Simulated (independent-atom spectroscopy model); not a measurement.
Model calculation of the angle-resolved photoelectron peak ratio of a uniform film on a substrate, with effective attenuation lengths from TPP-2M inelastic mean free paths (nominal band gaps) corrected for elastic scattering by the single-scattering albedo, Dirac-Hartree-Slater cross sections, magic-angle geometry in the dipole approximation. Angles are from the surface normal. Film AlN (3.21 g/cm³) on Al₂O₃ (3.95 g/cm³), photon energy 1486.7 eV, peaks N 1s (film) and O 1s (substrate).

Attenuation lengths: 2.26 nm for the film peak in the film, 2.03 nm for the substrate peak in the film and 2.06 nm in the substrate.

Problem. The model is R = R∞·[1 − exp(−d/(L_f cos θ))]/exp(−d/(L_s cos θ)), with L_f and L_s the lengths of the film and substrate peaks in the film, and R∞ = 0.4575 the ratio of the two bulk signals. How thick is the film?

| emission angle (°) | film/substrate ratio |
| --- | --- |
| 0 | 4.29 |
| 10 | 4.47 |
| 20 | 5.08 |
| 30 | 6.42 |
| 40 | 9.41 |
| 45 | 12.3 |
| 50 | 17.5 |
| 55 | 27.6 |

Solution. d = 4.8 nm. At normal emission 1 − exp(−d/L_f) = 0.880 and exp(−d/L_s) = 0.0938, which gives R ≈ 4.29.
